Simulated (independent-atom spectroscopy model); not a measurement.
Simulated ion backscattering from a thin film (Rutherford cross sections with L'Ecuyer screening, mean atomic weights, no energy loss or resonances); ideal resolution, and atoms about as light as the ion give no peak. Conditions: 2 MeV ⁴He ions, scattering angle 170°.

Problem. Every element of the compound shows at least one peak. Which elements are present, and in what ratio?

```tsv
energy (keV)	relative intensity
427	9.5
725	100.0
995	57.7
1105	82.0
```

In this model the signal per atom, relative to the largest, is 0.116 for the peak at 427, 0.349 for the peak at 725, 0.704 for the peak at 995, 1.00 for the peak at 1105.

Solution. Na₂Al₂B₂O₇. Assignments: 427 B, 725 O, 995 Na, 1105 Al. Intensity over signal per atom gives B 9.5/0.116 ≈ 82, O 100.0/0.349 ≈ 290, Na 57.7/0.704 ≈ 82, Al 82.0/1.00 ≈ 82, in the ratio 2 : 7 : 2 : 2.
